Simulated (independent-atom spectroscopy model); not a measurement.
**TbGeAu: ion backscattering**

Material: TbGeAu, density 11.327 g/cm³ (from a DFT-relaxed cell). Simulated ion backscattering from a thin film (Rutherford cross sections with L'Ecuyer screening, mean atomic weights, no energy loss or resonances); ideal resolution, and atoms about as light as the ion give no peak.

Conditions: 2 MeV ⁴He ions, scattering angle 170°.

```tsv
energy (keV)	assignment	relative intensity	kinematic factor	cross section (b/sr)
1607	Ge	16.5	0.8033	1.33
1810	Tb	67.9	0.9048	5.48
1845	Au	100.0	0.9225	8.07
```

Question: How do the shares of the listed intensity compare with the atomic fractions?

Answer: Au: 54.2 % of the intensity, 33.3 % of the atoms; Tb: 36.8 % of the intensity, 33.3 % of the atoms; Ge: 9.0 % of the intensity, 33.3 % of the atoms. The Rutherford cross section grows roughly as Z².
